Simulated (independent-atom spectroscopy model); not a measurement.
**Nb₃In: neutron scattering length density**

Material: Nb₃In, density 8.764 g/cm³ (from a cell in the Crystallography Open Database). Calculated from tabulated bound coherent scattering lengths (real part) and cross sections, with absorption scaled as 1/v; nuclear scattering only. The compound holds a resonant absorber, so the scattering length and the 1/v rule are uncertain.

Wavelength 1.798 Å.

* Scattering length density: 3.38 × 10⁻⁶ Å⁻²
* Critical q: 0.0130 Å⁻¹
* Absorption coefficient: 2.65 cm⁻¹
* Incoherent coefficient: 0.00734 cm⁻¹
* N × coherent cross section (no crystal structure): 0.279 cm⁻¹
* 1/e length, absorption and incoherent: 3.77 mm
* X-ray scattering length density at Cu Kα (rₑNΣf₁, Henke): 65.0 × 10⁻⁶ Å⁻²
